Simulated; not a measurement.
MgGeN2 in space group Pna2_1 (No. 33; Mg on 4a, Ge on 4a, N on 4a, N on 4a) at seven volumes, the unnamed program at the PBEsol level (PAW), shape and atoms relaxed at each. One row is withheld.

```json
[
 {"V (Å³/atom)": "10.731", "P (GPa)": "17.65", "gap on the k-mesh (eV)": "3.36"},
 {"V (Å³/atom)": "11.085", "P (GPa)": "10.85", "gap on the k-mesh (eV)": "3.15"},
 {"V (Å³/atom)": "11.439", "P (GPa)": "?", "gap on the k-mesh (eV)": "?"},
 {"V (Å³/atom)": "11.792", "P (GPa)": "0.00", "gap on the k-mesh (eV)": "2.74"},
 {"V (Å³/atom)": "12.146", "P (GPa)": "-4.29", "gap on the k-mesh (eV)": "2.54"},
 {"V (Å³/atom)": "12.500", "P (GPa)": "-7.95", "gap on the k-mesh (eV)": "2.35"},
 {"V (Å³/atom)": "12.854", "P (GPa)": "-11.08", "gap on the k-mesh (eV)": "2.17"}
]
```

Q: Fit the shown pressures and predict the withheld one.

A: Third-order Birch–Murnaghan: P = (3/2)B₀(x^(7/2) − x^(5/2))[1 + (3/4)(B′ − 4)(x − 1)] with x = (V₀/V)^(2/3). Least squares on the six rows gives V₀ = 11.792 Å³/atom, B₀ = 153.9 GPa, B′ = 4.16. At V = 11.439, x = 1.0205 and P = 4.98 GPa. The run itself gave 5.01 GPa.

Q: Do the same for the gap.

A: A parabola in y = ln(V/V₀) gives E_g = 2.74 + (-6.6)y + (0)y² eV; at y = -0.0304 that is 2.94 eV. The run gave 2.94 eV.

Symmetry was held in the PBEsol relaxation. Spin–orbit coupling is left out wherever it is not named.

Potentials: the later of the program's two PAW sets.
